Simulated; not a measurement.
Crystals of one structure type (fluorite) and one family of elements, relaxed and computed with an electronic-structure code at the PBE level (PAW).

```csv
crystal,V (Å³/atom),B₀ by P(V) fit (GPa)
GeS2,20.05,?
SnS2,22.82,60.7
GeSe2,23.98,50.4
SnSe2,27.20,47.2
```

Problem. Fit a straight line to ln B₀ against ln V and predict the withheld value.

Solution. Least squares on the 3 shown rows: ln B₀ = -1.25 × ln V + (7.963), with a scatter of 5 %. For GeS2 this gives 67.7. The run itself gave 56.9, so the line overshoots. It rests on three points and is extended here to a smaller volume than any of them, so the scatter about the line understates the uncertainty of the prediction.

Constructed cells (a structure type filled with these elements, in neither database checked): GeS2, fluorite; SnS2, fluorite; GeSe2, fluorite; SnSe2, fluorite. Fluorite is not the usual ambient phase of any of the four compounds. All cells were relaxed under the symmetry of their starts (and spin orders); stability against distortions was not tested throughout. Spin–orbit coupling is left out wherever it is not named.

Potentials: the later of the program's two PAW sets.
